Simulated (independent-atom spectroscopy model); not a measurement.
# Li₅In₄: microprobe k-ratios

Material: Li₅In₄, density 4.755 g/cm³ (from a DFT-relaxed cell). Simulated microprobe data: single-scattering Monte Carlo (8000 tracks, Dirac elastic cross sections, Joy-Luo stopping), k-ratios against notional pure-element standards, absorption on the way out, no fluorescence or Coster-Kronig feeding. H to Be give no line.

Beam 10 keV at normal incidence, take-off angle 40°.

| line | mass share (%) | k-ratio | k / mass fraction | escaping fraction | mean depth (nm) |
| --- | --- | --- | --- | --- | --- |
| In Lα | 93.0 | 0.890 | 0.96 | 0.95 | 160 |

Run: 0.28 s of CPU time on 1 thread of Intel(R) Xeon(R) Processor @ 2.60GHz (shared host), peak memory 0.87 GiB. The time includes the standards where they had not yet been cached.
